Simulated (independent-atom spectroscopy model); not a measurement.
**X-ray reflectivity of TiN / GaAs**

Model calculation of the specular X-ray reflectivity by Parratt recursion with Névot-Croce roughness and Henke factors; no beam divergence or background; θ is the grazing angle of incidence, not 2θ. Photon energy 6930.3 eV; layers from the top.

```tsv
layer	density (g/cm³)	thickness (nm)	roughness of its top (nm)
TiN	4.98	13.7	0.66
GaAs	5.32	substrate	0.17
```

(θ (°), log₁₀ R): (0.100, -0.02), (0.150, -0.03), (0.200, -0.05), (0.250, -0.07), (0.300, -0.11), (0.350, -0.23), (0.400, -0.79), (0.450, -1.16), (0.500, -1.50), (0.550, -1.79), (0.600, -2.00), (0.650, -2.15), (0.700, -2.29), (0.750, -2.44), (0.800, -2.62), (0.850, -2.81), (0.900, -2.96), (0.950, -3.07), (1.000, -3.14), (1.050, -3.23), (1.100, -3.35), (1.150, -3.50), (1.200, -3.67), (1.250, -3.80), (1.300, -3.88), (1.350, -3.93), (1.400, -3.99), (1.450, -4.09), (1.500, -4.23), (1.550, -4.40), (1.600, -4.55), (1.650, -4.63), (1.700, -4.65), (1.750, -4.69), (1.800, -4.76), (1.850, -4.90), (1.900, -5.09), (1.950, -5.29), (2.000, -5.39), (2.050, -5.39)

The reflectivity stays below one half from 0.4° on. Away from its ends the grid shows no minima deeper than 0.02 in log₁₀ R, and log₁₀ R is -5.4 at 2.05°.
